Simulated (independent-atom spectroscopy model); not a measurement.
Electron backscattering and penetration of TiAg₂O₃

Material: TiAg₂O₃, density 6.203 g/cm³ (from a DFT-relaxed cell). Monte Carlo simulation with 6000 electron tracks, free-atom Dirac elastic cross sections and the Joy-Luo stopping power; no straggling, secondaries or channelling.

Beam tilt 60° from the normal.

```
beam (keV)  backscatter coefficient  mean exit energy / beam energy  depth holding 99 % of tracks (nm)  median deposition depth (nm)  radius holding 90 % of exits (nm)
         7                     0.52                            0.77                                240                            60                                150
        25                     0.53                            0.78                               1900                           510                               1200
        30                     0.52                            0.79                               2600                           710                               1600
```

Run: 1.0 s of CPU time on 1 thread of Intel(R) Xeon(R) Processor @ 2.60GHz (shared host), peak memory 0.87 GiB.
